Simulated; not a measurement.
**TaSn2: from a guess to a relaxed structure**

Computed with an electronic-structure code, DFT PBE, scalar-relativistic, plane waves, PAW. Cutoff 420 eV, Gaussian smearing, Γ-centred meshes. Cell and atoms relax first on a coarse mesh and then on a finer one. In between, the cell is made exact in the group found at 0.06 Å. In metals the finer mesh still leaves noise of several meV/atom or more. The steps can't lower the symmetry of their start. No spin polarisation.

The cell of TaSn2 is invented: random cell by space group and Wyckoff sites (I4/mmm, No. 139). Its size is a rough estimate.

Space group I4/mmm (No. 139). a = 6.216 Å, b = 6.216 Å, c = 8.064 Å, α = 90.00°, β = 90.00°, γ = 90.00°
```
atom  site  symmetry       x       y       z
  Ta    4e       4mm  0.0000  0.0000  0.2178
  Sn    2b     4/mmm  0.0000  0.0000  0.5000
  Sn    4d      -4m2  0.0000  0.5000  0.2500
  Sn    2a     4/mmm  0.0000  0.0000  0.0000
```

Energies over the elements count from the elements' standard structures at the same level, with no fitted energy shifts. The references include grey tin.

**Question.** What does it relax into?

**Answer.** The symmetry goes from I4/mmm (No. 139) to P4/mmm (No. 123), and the primitive cell from 6 to 3 atoms. The volume per atom grows by 9.3 %, from 26.0 to 28.4 Å³. The shortest distance goes from 1.76 Å (Ta–Sn) to 2.74 Å (Ta–Sn). The energy falls by about 5.8 eV/atom (the start's value is from the coarse mesh). The end is written in a standard setting, so origin, axes and order of atoms can differ from the start's. Conventional cell: a = 3.946 Å, c = 5.471 Å. Ta has 6 Sn at 2.74–2.79 Å; Sn on its first site has 2 Ta at 2.74 Å; Sn on its second site has 4 Ta at 2.79 Å.

```xyz
3
Lattice="3.9455 0.0000 0.0000 0.0000 3.9455 0.0000 0.0000 0.0000 5.4711" Properties=species:S:1:pos:R:3 pbc="T T T"
Ta    0.0000    0.0000    2.7356
Sn    0.0000    0.0000    0.0000
Sn    1.9728    1.9728    2.7356
```

**Question.** How does it come out in energy, and is it a metal?

**Answer.**

| Quantity | Value |
| --- | --- |
| Energy over the elements | +0.50 eV/atom |
| Gap on the 12×12×8 mesh of the 3-atom cell | 0 eV (a metal) |

It can't be a ground state, since the elements alone are lower.

The last run used Gaussian smearing of 0.10 eV. Spin–orbit coupling, which can matter for Ta, is left out. A structure relaxed within its symmetry needn't be a true minimum. Another cell of TaSn2 relaxed alike, in P-3m1, lies 168 meV/atom lower, so this cell isn't the stable form at this level.

Wall times, where recorded: PBE single point (6 atoms), 7.5 s; PBE cell relaxation (3 runs, 3 to 6 atoms), 80 s to 2.7 min each. They ran on one thread of Arm Neoverse V1. Launch command: `dft run input.yaml --threads 1 --pin off --max-ram 2560MiB --backend cpu --events-out ev --progress --plain --runs-dir out`. This isn't a like-for-like benchmark. The hosts were shared, so the times are rough. The program was a development build.
